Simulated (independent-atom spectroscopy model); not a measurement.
## X-ray reflectivity of LiF / GaN / CdTe / InP

Calculated: specular X-ray reflectivity by Parratt recursion with Névot-Croce roughness and Henke factors; no beam divergence or background; θ is the grazing angle of incidence, not 2θ. Photon energy 8047.8 eV; layers from the top.

```
layer  density (g/cm³)  thickness (nm)  roughness of its top (nm)
  LiF             2.56            5.83                       0.33
  GaN             6.14            17.6                       0.15
 CdTe             5.59            2.72                       0.18
  InP             4.81       substrate                       0.84
```

(θ (°), log₁₀ R): (0.090, 0.00), (0.130, 0.00), (0.170, -0.01), (0.210, -0.01), (0.250, -0.01), (0.290, -0.03), (0.330, -0.17), (0.370, -1.00), (0.410, -2.74), (0.450, -2.07), (0.490, -2.05), (0.530, -2.19), (0.570, -2.59), (0.610, -2.66), (0.650, -2.35), (0.690, -2.28), (0.730, -2.44), (0.770, -2.70), (0.810, -2.80), (0.850, -2.77), (0.890, -2.82), (0.930, -3.03), (0.970, -3.37), (1.010, -3.72), (1.050, -3.88), (1.090, -4.00), (1.130, -4.23), (1.170, -4.37), (1.210, -4.27), (1.250, -4.26), (1.290, -4.33), (1.330, -4.16), (1.370, -3.88), (1.410, -3.74), (1.450, -3.78), (1.490, -3.96), (1.530, -4.09), (1.570, -4.02), (1.610, -3.96), (1.650, -4.04), (1.690, -4.30), (1.730, -4.70), (1.770, -4.88), (1.810, -4.83), (1.850, -4.88), (1.890, -5.04), (1.930, -5.14), (1.970, -5.23), (2.010, -5.39), (2.050, -5.23)

The reflectivity stays below one half from 0.37° on. Away from its ends the grid shows 8 minima deeper than 0.02 in log₁₀ R, and log₁₀ R is -5.2 at 2.05°.
